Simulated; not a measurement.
HfRh (CsCl type, Pm-3m) at seven volumes, the unnamed program at the PBE level (PAW), scaled uniformly. One row is withheld.

| V (Å³/atom) | P (GPa) |
|---|---|
| 15.967 | 20.03 |
| 16.493 | 12.25 |
| 17.019 | 5.64 |
| 17.546 | 0.00 |
| 18.072 | -4.84 |
| 18.599 | -8.99 |
| 19.125 | ? |

### Question
Fit the shown pressures and predict the withheld one.

### Answer
P = (3/2)B₀(x^(7/2) − x^(5/2))[1 + (3/4)(B′ − 4)(x − 1)] with x = (V₀/V)^(2/3). Least squares on the six rows gives V₀ = 17.545 Å³/atom, B₀ = 174 GPa, B′ = 4.23. At V = 19.125, x = 0.9441 and P = -12.51 GPa. The run itself gave -12.55 GPa.

The workflow started from an entry of the Crystallography Open Database (COD). Its standing as an ambient phase is unchecked. The PBE relaxation kept the symmetry of its start; its stability against distortions is not shown here. No spin polarisation was allowed. Spin–orbit coupling is left out wherever it is not named.

Potentials: the later of the program's two PAW sets.
